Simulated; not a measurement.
## CsZn4As3: settings compared

input.yaml:

```yaml
crystal:
  lattice:
    - [2.14193757, 3.71012284, -0.02405578]
    - [-2.15304016, 3.71653305, -0.00872895]
    - [-0.03656379, -2.52527789, 11.2880786]
  atoms:
    - { symbol: Cs, position: [0.471668, 0.474381, 0.505771] }
    - { symbol: Zn, position: [0.092847, 0.068652, 0.272124] }
    - { symbol: Zn, position: [0.913984, 0.926082, 0.715851] }
    - { symbol: Zn, position: [0.265124, 0.331633, 0.89515] }
    - { symbol: Zn, position: [0.706883, 0.691191, 0.100668] }
    - { symbol: As, position: [0.239094, 0.236044, 0.680917] }
    - { symbol: As, position: [0.758851, 0.77901, 0.336941] }
    - { symbol: As, position: [0.992104, 0.98115, 0.980198] }
kpoints:
  mp_grid: { grid: [5, 5, 2], shift: [0.0, 0.5, 0.5] }
magnetization:
  spin_polarized: false
scf:
  occupations: { method: methfessel_paxton, width: 0.1004 }
hamiltonian:
  pseudopotentials: { kind: paw }
  xc: r2scan
basis:
  ecutwfc: 500
output:
  forces: true
  stress: true
  eigenvalues: true
```

Run with:

```bash
dft run input.yaml --threads 1 --pin off --max-ram 2560MiB --backend cpu --events-out ev --progress --plain --runs-dir out
```

Origin of the cell: a known structure type with other elements, at an estimated volume, so it need not be a known compound.

Output of this run (shortened):

```
Pseudopotentials: kind: paw
Pseudopotential: Cs, paw, valence charge 9, recommended cutoff 500 eV (meta_gga), Cs.paw
Pseudopotential: Zn, paw, valence charge 12, recommended cutoff 500 eV (meta_gga), Zn.paw
Pseudopotential: As, paw, valence charge 15, recommended cutoff 500 eV (meta_gga), As.paw
Functional definition: r2SCAN
  exchange = r2scan_x(k0 = k0, k1 = k1, a1 = a1)
  correlation = r2scan_c
Crystal: 8 atoms, lattice volume = 179.849 Å³
Basis set: ecut = 500 eV, 4577 PW (Γ), exchange–correlation on 128×128×360 points (64 copies of the dense FFT grid, shifted against one another)
Bands: 62, of which v1, the nominal top of the filled ones, is band 51 counted from 1 (50 counted from 0)
Symmetry: 1 space group operations
[… 11 lines left out …]
Initial density: superposition of atomic densities (neutral atoms: chi_scale 0, normalization atom), corrected by the library's trained network
Functional: x = r2scan, c = r2scan; τ floored in thin density (d = 2e-4 eV/Å³)
SCF iter   1: F=—  HF=-33583.173043 eV  Δρ=1.43e-2  dr2=2.12e-1  dr2_τ=1.40e-2  defer=15
SCF iter   2: F=—  HF=-33583.189356 eV  S|Δr|=    0.00e0  Δρ=2.42e-3  dr2=1.95e-2  dr2_τ=9.15e-4  defer=146
SCF iter   3: F=—  HF=-33583.183939 eV  S|Δr|=    0.00e0  Δρ=3.08e-3  dr2=1.35e-2  dr2_τ=9.12e-5  defer=71
SCF iter   4: F=—  HF=-33583.182882 eV  S|Δr|=    0.00e0  Δρ=1.13e-3  dr2=2.88e-3  dr2_τ=1.97e-5  defer=71
SCF iter   5: F=—  HF=-33583.182285 eV  S|Δr|=    0.00e0  Δρ=3.12e-4  dr2=2.97e-4  dr2_τ=2.96e-6  defer=71
SCF iter   6: F=—  HF=-33583.182382 eV  S|Δr|=    0.00e0  Δρ=1.89e-4  dr2=5.47e-5  dr2_τ=6.58e-7  defer=71
SCF iter   7: F=—  HF=-33583.182400 eV  S|Δr|=    0.00e0  Δρ=5.55e-5  dr2=9.13e-6  dr2_τ=1.05e-7  defer=71
SCF iter   8: F=—  HF=-33583.182402 eV  S|Δr|=    0.00e0  Δρ=1.87e-5  dr2=1.42e-6  dr2_τ=2.27e-8  defer=71
SCF iter   9: F=—  HF=-33583.182402 eV  S|Δr|=    0.00e0  Δρ=1.05e-5  dr2=2.88e-7  dr2_τ=3.55e-9  defer=71
SCF iter  10: F=-33583.182402 eV  HF=-33583.182402 eV  S|Δr|=    0.00e0  Δρ=4.24e-6  dr2=2.98e-8  dr2_τ=3.71e-10
SCF 1 converged in 10 iterations: F = -33583.182402 eV  dr2 = 2.98e-8
SCF converged after 10 iterations
Stability not checked: this state was not tested for a lower state beside it, because cold or Methfessel-Paxton smearing, or corrected tetrahedra, fill the levels in a way that the test cannot read (fill_not_monotonic; […]
Free energy (F): -33583.182402 eV
Harris-Foulkes:  -33583.182402 eV  (|F-HF|=3.35e-8)
Internal energy: -33583.182402 eV  (E = F + TS)
E sigma→0 (E₀):  -33583.182402 eV
Fermi energy:    8.729562 eV
--- Per-component energies (eV) ---
  E_band       = -712.846358
  E_kinetic    = 977.389282
  E_local      = -13461.645368  (includes V_loc(G=0)·N_el)
  E_nonlocal   = 488.615581
  E_hartree    = 6427.773214
  E_xc         = -881.498005
  E_vxc        = -605.389331  (∫ρ·V_xc dr)
  E_paw        = -18034.905677  (= ΣΔE_a)
  E_vpaw       = -998.477369  (= ΣTr[D̂ρ^β])
  E_aug_tail   = -0.000212  (compensation charges beyond the density's cutoff)
  E_vtau       = 31.109650  (kinetic-family band-sum trace: ∫τ·v_τ [+ j·A + Jᵃ·Aᵃ] dr)
  E_ewald      = -9093.858398
  E_core_change = -5.052819  (= ΣΔE_core)
  E_smearing   = 0.000000  (= −TS)
  Σ components = -33583.182402   (vs F -33583.182402, Δ=0.00e0)
--- Forces (eV/Å), atoms counted from 1 ---
[… 3 lines left out …]
  atom   4  Zn     0.304676    -0.108134     0.386235
  atom   5  Zn    -0.150784    -0.026474     0.028994
  atom   6  As    -0.133799    -0.658465     1.511911
  atom   7  As     0.462727    -0.253756    -3.158934
  atom   8  As    -0.192088     0.082771     0.998945
  max |Σ_I F_I| component: 1.64e-5 eV/Å
--- Stress (GPa, compression-positive) ---
        0.610375       0.291389       0.071934
        0.291389       0.843457      -0.566879
        0.071934      -0.566879       4.331455
  P = ⅓ Tr σ = 1.9284 GPa (19.284 kbar)
```

The same input was run again with these changes:

1. `scf.mixing.algorithm` default → anderson; `scf.mixing.beta` default → 0.05; `scf.mixing.ndim` default → 16
2. `scf.algorithm` default → direct_min; `scf.initial_density.chi_scale` default → 0.0
3. `hamiltonian.xc` r2scan → lda
4. `scf.mixing` default → { algorithm: anderson, beta: 0.001, ndim: 1 }; `scf.max_iter` default → 60

```
 run                end  SCF iterations  P (GPa)  max force component (eV/Å)  moment (μB)  ΔE(σ→0) (meV/atom)
base          converged              10     1.93                       3.159            –                   0
   1          converged              19     1.93                       3.159            –                0.00
   2        cut by time               6        –                           –            –                   –
   3          converged               9    -1.75                       2.758            –                   –
   4  SCF not converged              60        –                           –            –                   –
```

Energies are compared only where functional, datasets, charge and starting cell are the same.

Time of the base run: 140 s of wall time on 1 CPU thread(s) of a shared host, from the program's own first density.
